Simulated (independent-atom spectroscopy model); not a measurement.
Calculated for a thin film: kinematic factor at the mean atomic weight, Rutherford cross section in the laboratory frame with L'Ecuyer screening, area = atoms × cross section. Energy loss, isotope splitting and nuclear resonances are left out, resolution is ideal, and atoms about as light as the ion give no peak. Conditions: 0.3 MeV ¹H ions, scattering angle 170°.

Task: Which composition gives this spectrum?

```csv
energy (keV),relative intensity
263.7,11.7
282.2,46.6
292.2,100.0
```

In this model the signal per atom, relative to the largest, is 0.0586 for the peak at 263.7, 0.233 for the peak at 282.2, 1.00 for the peak at 292.2.

A. EuZn₂P₂
B. Eu₂ZnP
C. Eu₂Zn₂P₃
D. Eu₂ZnP₂

Result: A. Assignments: 263.7 P, 282.2 Zn, 292.2 Eu. Intensity over signal per atom gives P 11.7/0.0586 ≈ 200, Zn 46.6/0.233 ≈ 200, Eu 100.0/1.00 ≈ 100, in the ratio 2 : 2 : 1.
